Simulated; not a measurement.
BeF₂:
Space group P3₁21 (No. 152); a = b = 4.679 Å, c = 5.137 Å, α = β = 90.00°, γ = 120.00°

| atom | site | symmetry | x | y | z |
|---|---|---|---|---|---|
| Be | 3a | .2. | 0.5370 | 0.5370 | 0.0000 |
| F | 6c | 1 | 0.4126 | 0.2789 | 0.2229 |

Relaxed at zero pressure with r²SCAN (plane waves, PAW).

Task: The volume is raised by 9 % and shape and atoms relax at that volume. What pressure results, and how do the axes share the change?

Result: -1.5 GPa; a 3.1 %, b 3.1 %, c 2.6 %; the energy rises by 5 meV/atom.

Task: The gap sampled on the k-mesh is 9.44 eV before. And after?

Result: 9.11 eV.

Task: Give the new structure.

Result: 
Space group P3₁21 (No. 152); a = b = 4.8223 Å, c = 5.2714 Å, α = β = 90.00°, γ = 120.00°

| atom | site | symmetry | x | y | z |
|---|---|---|---|---|---|
| Be | 3a | .2. | 0.5230 | 0.5230 | 0.0000 |
| F | 6c | 1 | 0.4190 | 0.2554 | 0.2032 |

The phase is kept; no other phase was compared at this pressure.

Space group P3_121. The workflow started from an entry of the Crystallography Open Database (COD), which files this formula under 4 space groups. Its standing as an ambient phase is unchecked. The r²SCAN relaxation kept the symmetry of its start; its stability against distortions is not shown here.

Potentials: the later of the program's two PAW sets.
